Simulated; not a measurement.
LaHg3B2, settings compared

input.yaml:

```yaml
crystal:
  lattice:
    - [3.016765, 5.225185, 0.0]
    - [-3.016765, 5.225185, 0.0]
    - [0.0, 0.0, 3.579982]
  atoms:
    - { symbol: La, position: [0.0, 0.0, 0.0] }
    - { symbol: Hg, position: [0.5, 0.5, 0.5] }
    - { symbol: Hg, position: [0.5, 0.0, 0.5] }
    - { symbol: Hg, position: [0.0, 0.5, 0.5] }
    - { symbol: B, position: [0.3333, 0.3334, 0.0] }
    - { symbol: B, position: [0.6666, 0.6667, 0.0] }
  symmetry: { tolerance: 0.0003 }
kpoints:
  mp_grid: { grid: [4, 4, 5], shift: [0, 0, 0] }
magnetization:
  spin_polarized: false
scf:
  occupations: { method: fermi_dirac }
hamiltonian:
  pseudopotentials: { kind: paw }
  xc: pbe
basis:
  ecutwfc: 420
output:
  forces: true
  stress: true
  eigenvalues: true
```

Run with:

```bash
dft run input.yaml --threads 1 --pin off --max-ram 2560MiB --backend cpu --events-out ev --progress --plain --runs-dir out
```

Origin of the cell: a known structure type with other elements, at an estimated volume, so it need not be a known compound.

The smearing width isn't typed, so it takes its default of 0.1 eV.

Output of this run (shortened):

```
SCF iter   1: F=—  HF=-47998.449397 eV  Δρ=3.28e-3  dr2=1.95e-2
SCF iter   2: F=—  HF=-47998.446372 eV  Δρ=1.64e-3  dr2=4.31e-3
SCF iter   3: F=—  HF=-47998.445520 eV  Δρ=4.85e-4  dr2=4.15e-4
SCF iter   4: F=—  HF=-47998.445467 eV  Δρ=1.36e-4  dr2=5.27e-5
SCF iter   5: F=—  HF=-47998.445474 eV  Δρ=5.33e-5  dr2=2.91e-6
SCF iter   6: F=—  HF=-47998.445475 eV  Δρ=1.20e-5  dr2=1.28e-7
SCF iter   7: F=-47998.445475 eV  HF=-47998.445475 eV  Δρ=2.66e-6  dr2=7.37e-9
SCF 1 converged in 7 iterations: F = -47998.445475 eV  dr2 = 7.37e-9
SCF converged after 7 iterations
Free energy (F): -47998.445475 eV
Harris-Foulkes:  -47998.445475 eV  (|F-HF|=2.73e-9)
Internal energy: -47998.359704 eV  (E = F + TS)
E sigma→0 (E₀):  -47998.402589 eV
Entropy (-TS):   -0.085770 eV (-14.295 meV/atom)
Fermi energy:    15.057771 eV
--- Per-component energies (eV) ---
  E_band       = -1155.083413
  E_kinetic    = 2085.137405
  E_local      = -8982.488298  (includes V_loc(G=0)·N_el)
  E_nonlocal   = 332.539919
  E_hartree    = 3901.853783
  E_xc         = -863.968536
  E_vxc        = -1010.146050  (∫ρ·V_xc dr)
  E_paw        = -35401.305358  (= ΣΔE_a)
  E_vpaw       = -1383.828701  (= ΣTr[D̂ρ^β])
  E_aug_tail   = 0.002741  (compensation charges beyond the density's cutoff)
  E_ewald      = -9070.131360
  E_smearing   = -0.085770  (= −TS)
  Σ components = -47998.445475   (vs F -47998.445475, Δ=0.00e0)
--- Forces (eV/Å), atoms counted from 1 ---
  atom   1  La     0.000000     0.000000     0.000000
  atom   2  Hg     0.000000    -0.000000     0.000000
  atom   3  Hg    -0.000000     0.000000     0.000000
  atom   4  Hg    -0.000000     0.000000     0.000000
  atom   5  B      0.000000     0.000000     0.000000
  atom   6  B      0.000000    -0.000000     0.000000
  max |Σ_I F_I| component: 0.0 eV/Å
--- Stress (GPa, compression-positive) ---
        0.807792       0.000000       0.000000
       -0.000000       0.807792       0.000000
        0.000000       0.000000       1.588051
  P = ⅓ Tr σ = 1.0679 GPa (10.679 kbar)
```

The same input was run again with these changes:

1. `hamiltonian.hubbard` default → { sites: [{ species: La, l: f, u_eff: 4.0 }], double_counting: fll }
2. `hamiltonian.pseudopotentials` { kind: paw } → { kind: nc }
3. `scf.eigensolver.kind` default → davidson; `basis.precision` default → f64
4. `scf.mixing` default → { algorithm: anderson, beta: 0.001, ndim: 1 }; `scf.max_iter` default → 100

| run | end | SCF iterations | P (GPa) | max force component (eV/Å) | moment (μB) | ΔE(σ→0) (meV/atom) |
| --- | --- | --- | --- | --- | --- | --- |
| base | converged | 7 | 1.07 | 0.000 | – | 0 |
| 1 | converged | 9 | 1.54 | 0.000 | – | – |
| 2 | converged | 9 | 0.68 | 0.000 | – | – |
| 3 | converged | 7 | 1.07 | 0.000 | – | 0.00 |
| 4 | converged | 38 | 1.07 | 0.000 | – | 0.00 |

Energies are compared only where functional, datasets, charge and starting cell are the same.

Caveats of the base run: no moments, though an odd count or open d shells may carry them; no spin-orbit coupling, though heavy elements are present; the k mesh is coarse if the cell is a metal.

Run 2: the cutoff lies below the datasets' advice.

The base run took 4.2 s on 1 thread of Arm Neoverse V1, on a shared host, peak memory 0.39 GiB, from the program's own first density.
